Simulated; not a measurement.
According to DFT-PBE with PAW potentials, InPt$_{3}$ in the Cu3Au type structure (Pm-3m) relaxes to a = 4.049 Å. Pt has 12 nearest neighbours from 2.86 Å (cuboctahedral); In has 12 nearest neighbours from 2.86 Å (cuboctahedral). Its formation energy from the elements is -0.36 eV/atom, with no fitted shifts.

Electronic character: metallic (no gap).

The bulk modulus is 196 GPa.

The workflow started from an entry of the Crystallography Open Database (COD). Its standing as an ambient phase is unchecked. The cell was relaxed with PBE under the symmetry of its start; whether a distortion lowers the energy is not shown. The run is not spin-polarised. The references are the lowest solids computed at this level, not always the standard phases. Scalar-relativistic: spin–orbit coupling is off unless named, which matters more the heavier the elements.

Potentials: the later of the program's two PAW sets.
